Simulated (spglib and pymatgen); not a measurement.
# CrAgS₂ structure problem

A powder of CrAgS2 is trigonal.

Simulated powder pattern, Cu Kα, λ = 1.54184 Å (kinematic, ideal powder, no thermal factors, no anomalous dispersion; the 18 strongest lines at most, above 1 %, up to 2θ = 90°):

```
2θ (°)  I/Imax (%)
------  ----------
13.05           17
26.28           30
29.55          100
30.54           59
34.22           19
36.77           37
39.87          8.5
42.93           74
46.44           32
51.80           50
58.30          9.0
59.00           18
60.77           12
67.30           10
69.48           16
71.93          8.2
78.17           12
83.87          8.9
```

Task: What lattice and cell parameters give these lines?

Result: Centring R, a = b = 3.530 Å, c = 20.349 Å, α = β = 90.00°, γ = 120.00°. Lines: 13.05° (0003), 26.28° (0006), 29.55° (1 0 -1 1), 30.54° (0 1 -1 2), 34.22° (1 0 -1 4), 36.77° (0 1 -1 5), 39.87° (0009), 42.93° (1 0 -1 7), 46.44° (0 1 -1 8), 51.80° (1 1 -2 0), 58.30° (0 1 -1 11), 59.00° (1 1 -2 6), 60.77° (0 2 -2 1), 67.30° (1 1 -2 9), 69.48° (0 2 -2 7), 71.93° (0 1 -1 14), 78.17° (1 1 -2 12), 83.87° (2 1 -3 1). The structure behind the pattern has space group R3m, hexagonal axes (No. 160); the lines alone need not fix it.

The structure is the DFT-relaxed one (GGA, GGA+U or r2SCAN) of Materials Project entry mp-4182. Analysis: spglib and pymatgen, 0.01 Å.
